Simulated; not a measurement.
MgO (rock salt, Fm-3m) at seven volumes, PBE+D3(BJ) in a plane-wave PAW code, scaled uniformly. One row is withheld.

```
V (Å³/atom)  P (GPa)  gap on the k-mesh (eV)
-----------  -------  ----------------------
8.474          18.22                    5.75
8.754          11.18                    5.40
9.033           5.15                    5.08
9.312          -0.01                    4.77
9.592          -4.44                    4.49
9.871              ?                       ?
10.151        -11.50                    3.98
```

Q: Fit the shown pressures and predict the withheld one.

A: P = (3/2)B₀(x^(7/2) − x^(5/2))[1 + (3/4)(B′ − 4)(x − 1)] with x = (V₀/V)^(2/3). Least squares on the six rows gives V₀ = 9.312 Å³/atom, B₀ = 159 GPa, B′ = 4.12. At V = 9.871, x = 0.9619 and P = -8.22 GPa. The run itself gave -8.23 GPa.

Q: Do the same for the gap.

A: A parabola in y = ln(V/V₀) gives E_g = 4.77 + (-9.8)y + (6)y² eV; at y = 0.0583 that is 4.23 eV. The run gave 4.23 eV.

The relaxation with PBE+D3(BJ) started from a hypothetical trigonal cell, with Mg and O on the sites of an HgO structure, and ended in rock salt. The volume moved by -40 % on the way.

Potentials: the later of the program's two PAW sets.
